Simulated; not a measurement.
Values for one crystal, relaxed and computed with DFT-PBEsol with PAW potentials; other levels are named.

```yaml
volume_per_atom: 9.29 Å³
electronic_character: metallic (no gap)
Density of states at the Fermi level: 0.24 states/eV per atom (mean over ±0.08 eV)
Formation energy from the elements (no fitted shifts): -1.93 eV/atom
```

Q: Which of these materials gives this?
A. FeBiO3, cubic perovskite
B. LaNiO3, R-3c (La on 6a, Ni on 6b, O on 18e)
C. CrO2, rutile
D. BPt, NiAs type

A: C, CrO2, rutile

Space group P4_2/mnm (rutile). Symmetry was held in the PBEsol relaxation. Spin order of the final state: ferromagnetic, chosen from 5 collinear starts compared on coarse meshes (ties went to the first, and starts can fall back to one state), not a proven ground state. Textbook magnetic order: ferromagnetic. No Hubbard U is applied. The compound may be a true metal, but semilocal functionals without U, or a wrong spin order, can also close a gap. The references are the lowest solids computed at this level, not always the standard phases (solids in place of the gases).

Potentials: the later of the program's two PAW sets.
